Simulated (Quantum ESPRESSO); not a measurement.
```cif
data_H18Al6
_chemical_formula_sum 'H18 Al6'
_space_group_name_H-M_alt 'R-3c :H'
_space_group_IT_number 167
_space_group_name_Hall '-R 3 2"c'
_cell_length_a 4.40740
_cell_length_b 4.40740
_cell_length_c 11.71059
_cell_angle_alpha 90.000
_cell_angle_beta 90.000
_cell_angle_gamma 120.000
loop_
_atom_site_label
_atom_site_type_symbol
_atom_site_symmetry_multiplicity
_atom_site_Wyckoff_symbol
_atom_site_fract_x
_atom_site_fract_y
_atom_site_fract_z
_atom_site_occupancy
H1 H 18 e 0.36738 0.36738 0.25000 1
Al1 Al 6 b 0.00000 0.00000 0.00000 1
```
(The calculation used a cell of 8 atoms; values per cell refer to that cell.)

The geometry is that of Materials Project entry mp-23933, symmetrised and not relaxed again.

What does PBEsol (Quantum ESPRESSO, PseudoDojo norm-conserving, 72 Ry, without SOC) give for the electronic structure near the Fermi level?

The PBEsol gap is 2.32 eV; at least one edge lies off the plotted path, at a point of the SCF mesh. The smallest direct gap is 2.39 eV.
